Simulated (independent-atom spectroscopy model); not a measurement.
# Photoelectron survey of BaPbS₂O₈

Material: BaPbS₂O₈, density 5.148 g/cm³ (from a DFT-relaxed cell). Simulated survey. Each area is atoms × Dirac-Hartree-Slater cross section × dipole angular factor (unpolarised light) × TPP-2M mean free path, with flat transmission and tabulated elemental binding energies, so there are no chemical shifts. The TPP-2M gap parameter is set to 0, which shortens the paths if the solid is an insulator. Listed are full shells bound by more than 14 eV, with kinetic energy above 150 eV and area above 1 % of the strongest (a doublet is listed only if both partners pass the cuts on binding and kinetic energy, and then whole if its stronger partner passes 1 %); Auger lines and the 2s levels of N, O and F are left out, and shallow levels are bands in real solids.

Conditions: photon energy 1486.7 eV, 60° between source and analyser.

```
binding energy (eV)  assignment  relative intensity
               14.8    Ba 5p3/2                 2.4
               17.0    Ba 5p1/2                 1.2
               18.1    Pb 5d5/2                 9.0
               20.7    Pb 5d3/2                 6.4
               30.3       Ba 5s                 1.2
               83.3    Pb 5p3/2                 7.5
               89.9    Ba 4d5/2                19.1
               92.6    Ba 4d3/2                13.2
              106.4    Pb 5p1/2                 2.9
              136.9    Pb 4f7/2                66.7
              141.7    Pb 4f5/2                52.2
              147.0       Pb 5s                 3.0
              162.5     S 2p3/2                11.5
              163.6     S 2p1/2                 5.9
              178.6    Ba 4p3/2                14.6
              192.0    Ba 4p1/2                 7.1
              230.9        S 2s                15.3
              253.5       Ba 4s                 5.9
              412.2    Pb 4d5/2                58.5
              434.3    Pb 4d3/2                38.8
              532.0        O 1s               100.0
              643.5    Pb 4p3/2                24.2
              761.9    Pb 4p1/2                 7.2
              780.5    Ba 3d5/2                82.8
              795.7    Ba 3d3/2                56.3
              891.8       Pb 4s                 6.0
             1063.0    Ba 3p3/2                27.7
             1137.0    Ba 3p1/2                11.2
             1293.0       Ba 3s                 5.9
```

Task: How do the shares of the listed intensity compare with the atomic fractions?

Result: Pb: 42.6 % of the intensity, 8.3 % of the atoms; Ba: 37.4 % of the intensity, 8.3 % of the atoms; O: 15.1 % of the intensity, 66.7 % of the atoms; S: 4.9 % of the intensity, 16.7 % of the atoms. Subshell cross sections and mean free paths differ from peak to peak.
